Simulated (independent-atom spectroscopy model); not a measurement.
X-ray reflectivity of Ga₂O₃ / Al₂O₃

Model calculation of the specular X-ray reflectivity by Parratt recursion with Névot-Croce roughness and Henke factors; no beam divergence or background; θ is the grazing angle of incidence, not 2θ. Photon energy 10000 eV; layers from the top.

```tsv
layer	density (g/cm³)	thickness (nm)	roughness of its top (nm)
Ga₂O₃	5.21	25.1	0.3
Al₂O₃	3.95	substrate	0.6
```

(θ (°), log₁₀ R): (0.080, 0.00), (0.110, -0.01), (0.140, -0.01), (0.170, -0.01), (0.200, -0.02), (0.230, -0.04), (0.260, -0.44), (0.290, -1.17), (0.320, -1.20), (0.350, -1.54), (0.380, -1.88), (0.410, -1.87), (0.440, -1.98), (0.470, -2.26), (0.500, -2.45), (0.530, -2.42), (0.560, -2.48), (0.590, -2.69), (0.620, -2.88), (0.650, -2.87), (0.680, -2.87), (0.710, -3.01), (0.740, -3.21), (0.770, -3.26), (0.800, -3.22), (0.830, -3.29), (0.860, -3.45), (0.890, -3.57), (0.920, -3.55), (0.950, -3.55), (0.980, -3.66), (1.010, -3.81), (1.040, -3.86), (1.070, -3.83), (1.100, -3.87), (1.130, -3.99), (1.160, -4.10), (1.190, -4.10), (1.220, -4.09), (1.250, -4.16), (1.280, -4.28), (1.310, -4.34), (1.340, -4.33), (1.370, -4.35), (1.400, -4.44), (1.430, -4.54), (1.460, -4.56), (1.490, -4.55), (1.520, -4.60), (1.550, -4.69)

The reflectivity stays below one half from 0.26° on. Away from its ends the grid shows 4 minima deeper than 0.02 in log₁₀ R, and log₁₀ R is -4.7 at 1.55°.
